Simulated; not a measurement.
Relaxed SiS$_{2}$ (space group I-42d):

```
CELL_PARAMETERS angstrom
     -2.75119     2.75119     4.30181
      2.75119    -2.75119     4.30181
      2.75119     2.75119    -4.30181
ATOMIC_POSITIONS crystal
  Si 0.75000 0.25000 0.50000
  Si 0.00000 0.00000 0.00000
  S  0.10019 0.12500 0.47519
  S  0.87500 0.35019 0.97519
  S  0.64981 0.62500 0.52481
  S  0.37500 0.89981 0.02481
```

Scan: atom 3 (S, nearest neighbour Si at 2.141 Å; its periodic images, 5.5 Å or more away, move with it) is displaced along Cartesian [111], direction (0.577, 0.577, 0.577) in Cartesian axes, by s. The other atoms stay.

The numbers are results of PBEsol (plane waves to 420 eV, PAW, scalar-relativistic), not measurements. k mesh 7×7×7 (Γ-centred), Fermi-Dirac smearing 0.05 eV. E stands for the smeared free energy. SiS2 was relaxed with its symmetry unable to fall. This is one of several known forms of SiS2; the measured ambient cells at hand have space group No. 72. ΔE is measured from the undisplaced structure.

```
s (Å)   ΔE (meV/cell)
------  -------------
-0.430            449
-0.344            302
-0.258            178
-0.172             82
-0.086             21
0.000               0
0.086              22
0.172              91
0.258             206
0.344        withheld
0.430             572
```

**Question.** Fit a polynomial form (powers 2, 3, 4) to the given rows and predict ΔE at s = 0.344.

**Answer.** Least squares on the 10 given rows: ΔE = (2946)·s² + (778.5)·s³ + (-1006)·s⁴, in meV/cell with s in Å; root-mean-square residual 0.5 meV/cell. At 0.344 the fit gives 366 meV/cell; the calculation gives 367 meV/cell, so the interpolation is off by -1 (-0.3 %). The quadratic term alone would give 349 meV/cell.

(For displaced atoms, the force is minus the slope of the energy, and its curvature is a force constant, which sets phonon frequencies.)
